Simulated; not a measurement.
Density of states of a Hf2N cell (a crystal with N atoms taken out, relaxed), per eV and atom, broadened by Gaussian smearing of width 0.1 eV and averaged over bins of 0.2 eV, from 8 eV under the Fermi level at most up to where the solved bands end.

Method: DFT PBE, scalar-relativistic, plane waves, PAW.

Settings: cutoff 420 eV, Γ-centred mesh 6×6×5 on the computed 18-atom cell, Gaussian smearing of 0.10 eV; no spin polarisation.

```xyz
18
Lattice="3.2243 -5.5824 -0.0209 -3.2244 -5.5824 -0.0039 0.0205 -3.7388 -7.8049" Properties=species:S:1:pos:R:3 pbc="T T T"
Hf    0.0208   -5.5978   -5.1899
Hf    1.6299   -8.3879   -5.2212
Hf   -1.5915   -8.3892   -5.1918
Hf    0.0178  -11.1792   -5.2231
Hf    0.0364   -9.3220   -2.6953
Hf   -1.6174   -6.5031   -2.5876
Hf    1.6487   -6.5310   -2.6933
Hf   -0.0053   -3.7121   -2.5858
Hf   -0.0106   -9.2981   -7.7889
Hf   -1.5856   -2.8012   -0.0023
Hf    1.6016   -6.5068   -7.7870
Hf   -3.1978   -5.5924   -0.0043
N    -0.0102   -1.8497   -1.3140
N    -1.6223   -4.6409   -1.3160
N     0.0085  -13.0328   -6.5292
N    -1.6011  -10.2437   -6.5127
N     1.6207  -10.2417   -6.5273
N     0.0110   -7.4523   -6.5109
```

```csv
E − E_F (eV),total,Hf 5d,N 2p,Hf 6s,Hf 5p
-7.45,0.008,0.003,0.004,0.002,0.000
-7.25,0.125,0.040,0.059,0.021,0.001
-7.05,0.318,0.101,0.155,0.047,0.004
-6.85,0.455,0.137,0.229,0.069,0.006
-6.65,0.541,0.153,0.281,0.082,0.008
-6.45,0.601,0.162,0.325,0.086,0.010
-6.25,0.163,0.043,0.090,0.022,0.003
-6.05,0.282,0.067,0.147,0.054,0.004
-5.85,0.642,0.155,0.356,0.102,0.012
-5.65,0.740,0.189,0.441,0.080,0.015
-5.45,0.734,0.199,0.450,0.058,0.013
-5.25,0.755,0.219,0.476,0.036,0.012
-5.05,1.189,0.351,0.765,0.037,0.019
-4.85,1.153,0.329,0.754,0.031,0.019
-4.65,1.084,0.298,0.718,0.027,0.019
-4.45,0.677,0.183,0.454,0.014,0.012
-4.25,0.329,0.087,0.223,0.007,0.005
-4.05,0.120,0.031,0.080,0.005,0.001
-3.85,0.076,0.017,0.053,0.004,0.001
-3.65,0.090,0.024,0.046,0.015,0.001
-3.45,0.159,0.052,0.050,0.048,0.003
-3.25,0.177,0.061,0.044,0.063,0.004
-3.05,0.119,0.041,0.026,0.045,0.003
-2.85,0.129,0.054,0.020,0.048,0.003
-2.65,0.181,0.108,0.018,0.048,0.003
-2.45,0.299,0.212,0.020,0.055,0.004
-2.25,0.419,0.289,0.030,0.078,0.006
-2.05,0.515,0.377,0.033,0.078,0.007
-1.85,0.693,0.506,0.044,0.105,0.011
-1.65,0.692,0.521,0.049,0.089,0.010
-1.45,0.665,0.535,0.044,0.058,0.009
-1.25,0.686,0.563,0.042,0.050,0.009
-1.05,0.570,0.483,0.030,0.033,0.007
-0.85,0.679,0.568,0.030,0.040,0.008
-0.65,0.933,0.774,0.046,0.050,0.012
-0.45,0.541,0.449,0.036,0.025,0.005
-0.25,0.446,0.375,0.034,0.018,0.003
-0.05,0.450,0.376,0.033,0.019,0.003
0.15,0.483,0.404,0.034,0.020,0.003
0.35,0.548,0.465,0.035,0.021,0.003
0.55,0.443,0.383,0.026,0.016,0.002
0.75,0.514,0.446,0.033,0.016,0.002
0.95,0.588,0.508,0.040,0.017,0.002
```

The columns after the total are the largest Löwdin projections on the valence shells of the potentials, so they needn't add up, and the weight of a shell that a potential lacks goes to other orbitals. The cell has no gap on the mesh.

Spin-orbit coupling is left out, which matters for the bands of heavy elements.

Cost: 2 runs of about 13 core-minutes in all (earlier runs that led there not counted), on Intel Xeon 6975P-C (Granite Rapids) (shared hosts).